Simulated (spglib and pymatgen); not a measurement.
This cell was written in a non-standard basis with a shifted origin.

```yaml
crystal:
  lattice:
    - [2.51947, 0.00000, 2.44600]
    - [-2.51947, 0.00000, 0.00000]
    - [-1.25973, -2.18193, 2.44600]
  atoms:
    - { symbol: N, position: [0.75721, 0.66485, 0.68318] }
    - { symbol: N, position: [0.59054, 0.16485, 0.34985] }
```

### Question
Find the space group, the conventional cell and the occupied Wyckoff positions.

### Answer
Hexagonal, point group 6/mmm, Pearson symbol hP2; the primitive cell holds 2 atoms. Sites, in one of the equivalent choices of origin:

Space group P6₃/mmc (No. 194); a = b = 2.5195 Å, c = 2.4460 Å, α = β = 90.00°, γ = 120.00°

```
atom  site  symmetry       x       y       z
----  ----  --------  ------  ------  ------
N       2d      -6m2  0.6667  0.3333  0.2500
```

Structure: Materials Project mp-1061298, relaxed with DFT. Worked out with spglib and pymatgen to 0.01 Å.
